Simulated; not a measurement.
The relaxed structure here is a generated cell of Si2W: the first start was made by placing the elements on the sites of a structure type, and the end was not matched to a known phase here, so it may be hypothetical. Known forms of Si2W include space group No. 139.

The end point of a relaxation of Si2W. Method: PBE (plane waves to 420 eV, PAW, scalar-relativistic).

```
CELL_PARAMETERS angstrom
     -3.00178     3.00178     2.59024
      3.00178    -3.00178     2.59024
      3.00178     3.00178    -2.59024
ATOMIC_POSITIONS crystal
  Si 0.64031 0.14031 0.78062
  Si 0.85969 0.64031 0.50000
  Si 0.14031 0.35969 0.50000
  Si 0.35969 0.85969 0.21938
  W  0.25000 0.25000 0.00000
  W  0.75000 0.75000 0.00000
```

Problem. Find the space group and the Wyckoff positions (tolerance 0.01 Å).

Solution. Space group I4/mcm (No. 140); a = 6.0036 Å, b = 6.0036 Å, c = 5.1805 Å, α = 90.00°, β = 90.00°, γ = 90.00°

```tsv
atom	site	symmetry	x	y	z
Si	8h	m.2m	0.3597	0.1403	0.0000
W	4a	422	0.0000	0.0000	0.2500
```

This is the AFLOW prototype A2B_tI12_140_h_a (C16, as in Al2Cu).

Problem. Give the shortest distances between elements (the closest pairs, up to four, under 3.6 Å).

Solution. Si–Si 2.38 Å; W–W 2.59 Å; Si–W 2.66 Å.

The volume per atom is 15.56 Å³, the band gap comes out as no gap (metallic) and the density of states at the Fermi level is about 0.15 states/eV/atom (0.05 eV Fermi–Dirac broadening, 12×12×12 k-mesh).

No spin polarisation in the result.

The run could not lose the symmetry of its start, so the end can be a saddle point.
